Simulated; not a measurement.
hypothetical BN (space group P6_422)

```
BN
1.0
    2.59522     0.00000     0.00000
   -1.29761     2.24752     0.00000
    0.00000     0.00000     5.79673
B N
3 3
Direct
  0.50000   0.50000   0.16667
  0.50000   0.00000   0.50000
  0.00000   0.50000   0.83333
  0.50000   0.50000   0.66667
  0.50000   0.00000   0.00000
  0.00000   0.50000   0.33333
```

The volume is varied about the relaxed value V₀ at fixed cell shape. Symmetry pins the atoms to their sites.

Method: PBEsol (plane waves to 420 eV, PAW, scalar-relativistic). k mesh 14×14×6 (Γ-centred), Fermi-Dirac smearing 0.05 eV. The energy includes the smearing's −TS. Stress and pressure are positive under compression. With the shape held, the modulus is that of even scaling; a crystal free to change shape is softer. BN was placed on the given prototype; in this space group it isn't among the measured cells at hand, so it is a hypothetical phase, unless it forms under other conditions; the measured ambient cells at hand have space group No. 186 or 194 or 216. BN was relaxed with its symmetry unable to fall. The relaxation of BN began in P3_121 and ended in this group. The zero of ΔE is the relaxed starting cell.

| V (Å³/atom) | ΔE (meV/atom) |
|---|---|
| 5.072 | 81.1 |
| 5.184 | 50.1 |
| 5.297 | 27.3 |
| 5.410 | withheld |
| 5.522 | 2.8 |
| 5.635 | 0.0 |
| 5.748 | 2.6 |
| 5.861 | 10.3 |
| 5.973 | 22.5 |
| 6.086 | 38.8 |
| 6.199 | 58.9 |

### Question
Fit a third-order Birch-Murnaghan form (E₀, V₀, B₀, B₀′ free) to the given rows and predict ΔE at V = 5.410.

### Answer
Least squares on the 10 given rows: ΔE = E₀ + (9V₀B₀/16)·y²·[2 + (B₀′ − 4)y], y = (V₀/V)^(2/3) − 1, with V₀ = 5.635 Å³/atom, B₀ = 390.3 GPa (160.2 GPa = 1 eV/Å³; the term in eV is multiplied by 1000), B₀′ = 3.84, E₀ = -0.04 meV/atom; root-mean-square residual 0.06 meV/atom. At 5.410 the fit gives 11.6 meV/atom; the calculation gives 11.7 meV/atom, so the interpolation is off by -0.1 (-0.9 %). For the pressure the fit gives 17.2 GPa against the computed 17.2 GPa.

(Under strain, the slope of the energy per volume gives the stress and its curvature an elastic modulus.)
